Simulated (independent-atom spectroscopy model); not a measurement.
## X-ray reflectivity of MoSe₂ / SiC

Simulated: specular X-ray reflectivity by Parratt recursion with Névot-Croce roughness and Henke factors; no beam divergence or background; θ is the grazing angle of incidence, not 2θ. Photon energy 10000 eV; layers from the top.

| layer | density (g/cm³) | thickness (nm) | roughness of its top (nm) |
| --- | --- | --- | --- |
| MoSe₂ | 6.08 | 3.82 | 0.67 |
| SiC | 3.21 | substrate | 0.78 |

(θ (°), log₁₀ R): (0.100, -0.01), (0.150, -0.02), (0.200, -0.05), (0.250, -0.74), (0.300, -1.08), (0.350, -1.35), (0.400, -1.58), (0.450, -1.81), (0.500, -2.03), (0.550, -2.25), (0.600, -2.48), (0.650, -2.72), (0.700, -2.97), (0.750, -3.23), (0.800, -3.50), (0.850, -3.77), (0.900, -4.03), (0.950, -4.23), (1.000, -4.37), (1.050, -4.46), (1.100, -4.51), (1.150, -4.57), (1.200, -4.63), (1.250, -4.72), (1.300, -4.82), (1.350, -4.94), (1.400, -5.08), (1.450, -5.23), (1.500, -5.40), (1.550, -5.59), (1.600, -5.78), (1.650, -5.99), (1.700, -6.20), (1.750, -6.41), (1.800, -6.61), (1.850, -6.79), (1.900, -6.95), (1.950, -7.09), (2.000, -7.21), (2.050, -7.34), (2.100, -7.47), (2.150, -7.61), (2.200, -7.75), (2.250, -7.91), (2.300, -8.08), (2.350, -8.26), (2.400, -8.45), (2.450, -8.65), (2.500, -8.85)

The reflectivity stays below one half from 0.25° on. Away from its ends the grid shows no minima deeper than 0.02 in log₁₀ R, and log₁₀ R is -8.9 at 2.5°.
